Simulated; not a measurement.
The relaxed structure here is a generated cell of Mo: the first start was made by a random draw of sites in a space group, and the end was not matched to a known phase here, so it may be hypothetical. Known forms of Mo include space group No. 229.

One stationary structure of Mo. Computed with PBE (plane waves to 420 eV, PAW, scalar-relativistic).

```cif
data_Mo
_chemical_formula_sum 'Mo1'
_space_group_name_H-M_alt 'P 1'
_space_group_IT_number 1
_cell_length_a 2.69032
_cell_length_b 2.69032
_cell_length_c 2.53262
_cell_angle_alpha 90.000
_cell_angle_beta 90.000
_cell_angle_gamma 112.779
loop_
_space_group_symop_operation_xyz
  'x, y, z'
loop_
_atom_site_label
_atom_site_type_symbol
_atom_site_fract_x
_atom_site_fract_y
_atom_site_fract_z
_atom_site_occupancy
Mo1 Mo 0.50000 0.50000 0.00000 1
```

Task: Find the space group and the Wyckoff positions (tolerance 0.01 Å).

Result: Space group Cmmm (No. 65); a = 2.9784 Å, b = 4.4811 Å, c = 2.5326 Å, α = β = γ = 90.00°

```json
[
 {"atom": "Mo", "site": "2b", "symmetry": "mmm", "x": "0.0000", "y": "0.5000", "z": "0.0000"}
]
```

Task: Give the shortest distances between elements (the closest pairs, up to four, under 3.6 Å).

Result: Mo–Mo 2.53 Å.

The volume per atom is 16.90 Å³, the density is 9.43 g/cm³ and the band gap is zero (metallic). The density of states at the Fermi level comes out as about 0.79 states/eV/atom (0.05 eV Fermi–Dirac broadening, 19×19×18 k-mesh).

No spin polarisation in the result.

The run could not lose the symmetry of its start, so the end can be a saddle point.
